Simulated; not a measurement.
Consider the following.

ZrGeS:
```xyz
6
Lattice="3.6506 0.0000 0.0000 0.0000 3.6506 0.0000 0.0000 0.0000 8.0789" Properties=species:S:1:pos:R:3 pbc="T T T"
Zr     0.0000     1.8253     2.2304
Zr     1.8253     0.0000     5.8485
S      0.0000     1.8253     5.0175
S      1.8253     0.0000     3.0614
Ge     0.0000     0.0000     0.0000
Ge     1.8253     1.8253     0.0000
```

This is the PBE-relaxed structure.

Problem. All from the unnamed program at the PBE level (PAW), unless another level is named. Predict the electronic character.

Solution. metallic (no gap).

Problem. Predict the density of states at the Fermi level.

Solution. 0.10 states/eV per atom (mean over ±0.08 eV).

Problem. Next, the formation energy from the elements (no fitted shifts)?

Solution. -1.16 eV/atom.

Space group P4/nmm. The workflow started from an entry of the Crystallography Open Database (COD). Its standing as an ambient phase is unchecked. Symmetry was held in the PBE relaxation; its stability against distortions is not shown here. No spin polarisation was allowed. The references are the lowest solids computed at this level, not always the standard phases. Scalar-relativistic: spin–orbit coupling is off unless named, which matters more the heavier the elements.

Potentials: the later of the program's two PAW sets.
